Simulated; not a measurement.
Values for one crystal, relaxed and computed with DFT-PBE with PAW potentials; other levels are named.

```yaml
volume_per_atom: 13.14 Å³
electronic_character: metallic (no gap)
Pressure derivative B′: 4.8
Density of states at the Fermi level: 1.1 states/eV per atom (mean over ±0.08 eV)
Bulk modulus (Birch–Murnaghan fit): 220 GPa
Formation energy from the elements (no fitted shifts): -0.12 eV/atom
```

**Question.** Which compound is it?
(A) AlRh3N, anti-perovskite
(B) CaB3N3, P6_3/mcm (B on 6g, N on 6g, Ca on 2b)
(C) AlN, CsCl type
(D) MoN, rock salt

**Answer.** A, AlRh3N, anti-perovskite

Space group Pm-3m (anti-perovskite). The start of the workflow was typed in or built on a structure type; neither database checked (COD, Materials Project) lists it. Its standing as an ambient phase is unchecked. Symmetry was held in the PBE relaxation; whether a distortion lowers the energy is not shown. The workflow began spin-polarised and lost its moments. The volume moved by 20 % from the start of the relaxation. The references are the lowest solids computed at this level, not always the standard phases (solids in place of the gases). Spin–orbit coupling is left out wherever it is not named.

Potentials: the earlier of the program's two PAW sets.
